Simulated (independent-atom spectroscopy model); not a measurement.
**X-ray reflectivity of C / IrO₂ / In / SiO₂**

Calculated: specular X-ray reflectivity by Parratt recursion with Névot-Croce roughness and Henke factors; no beam divergence or background; θ is the grazing angle of incidence, not 2θ. Photon energy 10000 eV; layers from the top.

```
layer  density (g/cm³)  thickness (nm)  roughness of its top (nm)
    C             2.16            2.16                       0.33
 IrO₂            11.29            9.88                       0.55
   In             6.77            3.52                       0.11
 SiO₂              2.2       substrate                       0.43
```

| θ (°) | log₁₀ R |
| --- | --- |
| 0.1 | -0.01 |
| 0.15 | -0.02 |
| 0.2 | -0.03 |
| 0.25 | -0.05 |
| 0.3 | -0.11 |
| 0.35 | -0.30 |
| 0.4 | -0.90 |
| 0.45 | -1.91 |
| 0.5 | -1.86 |
| 0.55 | -2.05 |
| 0.6 | -2.42 |
| 0.65 | -2.52 |
| 0.7 | -2.60 |
| 0.75 | -2.93 |
| 0.8 | -3.81 |
| 0.85 | -4.01 |
| 0.9 | -3.25 |
| 0.95 | -3.04 |
| 1 | -3.06 |
| 1.05 | -3.30 |
| 1.1 | -3.86 |
| 1.15 | -4.67 |
| 1.2 | -3.89 |
| 1.25 | -3.61 |
| 1.3 | -3.65 |
| 1.35 | -3.94 |
| 1.4 | -4.52 |
| 1.45 | -4.96 |
| 1.5 | -4.73 |
| 1.55 | -4.65 |
| 1.6 | -4.58 |
| 1.65 | -4.44 |
| 1.7 | -4.41 |
| 1.75 | -4.62 |
| 1.8 | -5.30 |
| 1.85 | -5.75 |
| 1.9 | -4.86 |
| 1.95 | -4.62 |
| 2 | -4.67 |
| 2.05 | -4.97 |
| 2.1 | -5.41 |
| 2.15 | -5.40 |
| 2.2 | -5.20 |
| 2.25 | -5.20 |
| 2.3 | -5.38 |
| 2.35 | -5.70 |
| 2.4 | -5.91 |
| 2.45 | -5.84 |
| 2.5 | -5.77 |
| 2.55 | -5.80 |
| 2.6 | -5.95 |
| 2.65 | -6.14 |
| 2.7 | -6.08 |
| 2.75 | -5.87 |
| 2.8 | -5.76 |
| 2.85 | -5.79 |
| 2.9 | -5.95 |
| 2.95 | -6.12 |
| 3 | -6.09 |
| 3.05 | -5.96 |

The reflectivity stays below one half from 0.4° on. Away from its ends the grid shows 9 minima deeper than 0.02 in log₁₀ R, and log₁₀ R is -6.0 at 3.05°.
